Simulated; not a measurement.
Values for one crystal, relaxed and computed with an electronic-structure code at the PBE level (PAW); other levels are named.

```yaml
volume_per_atom: 8.43 Å³
band_gap: 4.44 eV (indirect)
valence_band_maximum: at Γ
Hole effective mass, band 1 of 3 at the edge: 0.93 along [100], 6.5 along [110], 2.2 along [111] (mₑ)
conduction_band_minimum: at X (3 equivalent valleys)
electron_effective_mass: 0.33, 0.33, 0.58 mₑ (principal values)
smallest_direct_gap_on_the_standard_path: 5.39 eV
```

Question: Pick the material that matches.
A. BN, zinc blende
B. AlN, rock salt
C. MgS, rock salt
D. CaO, rock salt

Answer: B, AlN, rock salt

Space group Fm-3m (rock salt). This is a known high-pressure phase of the composition, computed here at zero pressure and temperature. The cell was relaxed with PBE under the symmetry of its start; its stability against distortions is not shown here.

Potentials: the earlier of the program's two PAW sets.
